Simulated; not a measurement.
A run. Input:

Input:
```yaml
crystal:
  lattice:
    - [1.3182127728, -5.2999710803, 0.0]
    - [1.3182127728, 5.2999710803, 0.0]
    - [0.0, 0.0, 4.3260099594]
  atoms:
    - { symbol: Mo, position: [0.6752909268, 0.3247090732, 0.25] }
    - { symbol: Pd, position: [0.931253712, 0.068746288, 0.25] }
    - { symbol: Mo, position: [0.3247090732, 0.6752909268, 0.75] }
    - { symbol: Pd, position: [0.068746288, 0.931253712, 0.75] }
kpoints:
  mp_grid: { grid: [16, 16, 10] }
hamiltonian:
  xc: r2scan
  pseudopotentials: { paw: { folder: ./paw }, kind: paw }
scf:
  occupations: { method: gaussian, width: 0.1 }
relax:
  f_tol: 0.002
  max_steps: 60
  cell: { stress_tol: 0.015 }
output: { eigenvalues: true }
```

Output (shortened):

```
basis.fft_grid_basis auto: the FFT boxes are laid along the combinations [[1, 1, 0], [0, 1, 0], [0, 0, 1]] of the cell's own vectors, 2.636, 5.461 and 4.326 Å …
Pseudopotential: Mo, paw, valence charge 14
Pseudopotential: Pd, paw, valence charge 18
Functional definition: r2SCAN
Crystal: 4 atoms, lattice volume = 60.447 Å³
Basis set: ecut = 500 eV, 1525 PW (Γ), FFT grids on a1+a2, a2, a3, exchange–correlation on 80×160×128 points (64 copies of the dense FFT grid, shifted against one another)
Bands: 39, of which v1, the nominal top of the filled ones, is band 32 counted from 1 (31 counted from 0)
Symmetry: 8 space group operations
Space group: Cmcm (ITA 63), of the structure as read, at distance tolerance 3.9e-5 Å
k-points: 438 of 2560
SCF 1 converged in 10 iterations: F = -23906.470214 eV  dr2 = 3.81e-8
relax step   1: F+E_penalty+E_count = -23906.47021371 eV  Δ(F+E_penalty+E_count) = +0.000e0 eV  max|allowed force component| = 4.719e-2 eV/Å  Δτ_max = 0.0000 Å  P = -0.092 GPa  Ω = 60.447 Å³  (10 SCF iters, dr2 threshold 1.00e-7 eV, accepted)
Crystal: 4 atoms, lattice volume = 60.407 Å³
SCF 2 converged in 7 iterations: F = -23906.470403 eV  dr2 = 2.32e-8
relax step   2: F+E_penalty+E_count = -23906.47040320 eV  Δ(F+E_penalty+E_count) = -1.895e-4 eV  max|allowed force component| = 3.791e-2 eV/Å  Δτ_max = 0.0092 Å  P = +0.043 GPa  Ω = 60.407 Å³  energy of the carried Pulay correction = +3.156e-5 eV  (7 SCF …
Crystal: 4 atoms, lattice volume = 60.414 Å³
SCF 3 converged in 6 iterations: F = -23906.470583 eV  dr2 = 4.32e-8
relax step   3: F+E_penalty+E_count = -23906.47058332 eV  Δ(F+E_penalty+E_count) = -1.801e-4 eV  max|allowed force component| = 5.897e-4 eV/Å  Δτ_max = 0.0038 Å  P = +0.022 GPa  Ω = 60.414 Å³  energy of the carried Pulay correction = +2.634e-5 eV  (6 SCF …
Crystal: 4 atoms, lattice volume = 60.420 Å³
SCF 4 converged in 5 iterations: F = -23906.470579 eV  dr2 = 1.02e-9
relax step   4: F+E_penalty+E_count = -23906.47057895 eV  Δ(F+E_penalty+E_count) = +4.375e-6 eV  max|allowed force component| = 3.645e-4 eV/Å  Δτ_max = 0.0000 Å  P = -0.005 GPa  Ω = 60.420 Å³  energy of the carried Pulay correction = +2.112e-5 eV  (5 SCF …
Crystal: 4 atoms, lattice volume = 60.420 Å³
SCF 5 converged in 6 iterations: F = -23906.470556 eV  dr2 = 7.29e-13
relax step   5: F+E_penalty+E_count = -23906.47055638 eV  Δ(F+E_penalty+E_count) = +2.257e-5 eV  max|allowed force component| = 3.768e-4 eV/Å  Δτ_max = 0.0000 Å  P = -0.005 GPa  Ω = 60.420 Å³  stress off target by 1.29e-2 GPa  SCF on the basis re-selected at …
SCF converged after 6 iterations
Stability not checked: this state was not tested for a lower state beside it, because too few of the mixer's solves of this state at the end of the SCF gave a …
Free energy (F): -23906.470556 eV
Harris-Foulkes:  -23906.470556 eV  (|F-HF|=3.64e-12)
Internal energy: -23906.456771 eV  (E = F + TS)
E sigma→0 (E₀):  -23906.463664 eV
Entropy (-TS):   -0.013785 eV (-3.446 meV/atom)
Fermi energy:    20.577385 eV
--- Per-component energies (eV) ---
  E_band       = -447.265086
  E_kinetic    = 1740.820540
  E_local      = -5460.932290  (includes V_loc(G=0)·N_el)
  E_nonlocal   = 1035.245648
  E_hartree    = 2132.175729
  E_xc         = -602.677543
  E_vxc        = -872.203973  (∫ρ·V_xc dr)
  E_paw        = -14119.654246  (= ΣΔE_a)
  E_vpaw       = -1216.204805  (= ΣTr[D̂ρ^β])
  E_aug_tail   = 0.000340  (compensation charges beyond the density's cutoff)
  E_vtau       = 61.657964  (kinetic-family band-sum trace: ∫τ·v_τ [+ j·A + Jᵃ·Aᵃ] dr)
  E_ewald      = -8630.088380
  E_core_change = -1.346569  (= ΣΔE_core)
  E_smearing   = -0.013785  (= −TS)
  E_closure    =  0.000000  (closes the sum)
  Σ components = -23906.470556   (vs F -23906.470556, Δ=0.00e0)
--- Forces (eV/Å), atoms counted from 1 ---
  atom   1  Mo     0.00000000     0.00004127     0.00000000
  atom   2  Pd     0.00000000     0.00037676     0.00000000
  atom   3  Mo     0.00000000    -0.00004127     0.00000000
  atom   4  Pd     0.00000000    -0.00037676     0.00000000
  max |Σ_I F_I| component: 0.00e0 eV/Å
--- Stress (GPa, compression-positive) ---
        0.001715       0.000000       0.000000
        0.000000      -0.004337       0.000000
        0.000000       0.000000      -0.012862
  P = ⅓ Tr σ = -0.0052 GPa (-0.052 kbar)
--- Band table (eV; the first three rows and the last of 438) ---
  k-point 0: bands = ["-66.7022", "-66.6619", "-42.4332", "-42.3505", "-31.7533", "-31.6365", "-31.5415", "-31.4916", "-31.3388", "-31.3045", "-15.8979", "-15.8222", "-15.6338", "-15.4914", "-15.0239", "-14.9256", "12.8548", "14.5944", "15.0589", "15.6423", …
  k-point 1: bands = ["-66.7012", "-66.6629", "-42.4313", "-42.3526", "-31.7514", "-31.6416", "-31.5392", "-31.4904", "-31.3380", "-31.3053", "-15.9010", "-15.8262", "-15.6259", "-15.4935", "-15.0216", "-14.9281", "12.9681", "14.6248", "15.0857", "15.3780", …
  k-point 2: bands = ["-66.6983", "-66.6657", "-42.4255", "-42.3586", "-31.7458", "-31.6551", "-31.5325", "-31.4883", "-31.3355", "-31.3077", "-15.9071", "-15.8376", "-15.6058", "-15.4993", "-15.0148", "-14.9353", "13.2965", "14.6773", "15.0908", "15.1532", …
  k-point 437: bands = ["-66.6820", "-66.6820", "-42.3930", "-42.3930", "-31.7061", "-31.7061", "-31.5012", "-31.5012", "-31.3216", "-31.3216", "-15.9056", "-15.9056", "-15.5329", "-15.5329", "-14.9753", "-14.9753", "15.0326", "15.0326", "15.4217", "15.4217", …
--- Relaxed structure (4 steps of the walk, 4 accepted, 1 SCFs on fresh bases) ---
  F+E_penalty+E_count = -23906.47055638 eV   max|allowed force component| = 3.768e-4 eV/Å   (the final SCF, on the basis selected at the relaxed cell)
  cell:  # Å, volume = 60.4205 Å³
    - [1.3180989676922348, -5.298429283871287, 0.0]
    - [1.3180989676922348, 5.298429283871287, 0.0]
    - [0.0, 0.0, 4.325725378774726]
  atoms:
    - { symbol: Mo, position: [0.6747727588073256, 0.3252272411926744, 0.25] }
    - { symbol: Pd, position: [0.9309771915213807, 0.06902280847861936, 0.25] }
    - { symbol: Mo, position: [0.3252272411926744, 0.6747727588073256, 0.75] }
    - { symbol: Pd, position: [0.06902280847861936, 0.9309771915213807, 0.75] }
```

Cost: around 4 core-minutes (rough) on shared cores.

The start of the workflow was typed in or built on a structure type; neither database checked (COD, Materials Project) lists it. Whether it is the stable phase at ambient conditions was not checked. The cell was relaxed with r²SCAN under the symmetry of its start; whether a distortion lowers the energy is not shown. The run is not spin-polarised. Scalar-relativistic: spin–orbit coupling is off unless named, which matters more the heavier the elements.

Potentials: the earlier of the program's two PAW sets. The files were generated under PBE; for other functionals the program regenerates the frozen cores, and for LDA and PBEsol the local potential too.

The program is a plane-wave DFT code.
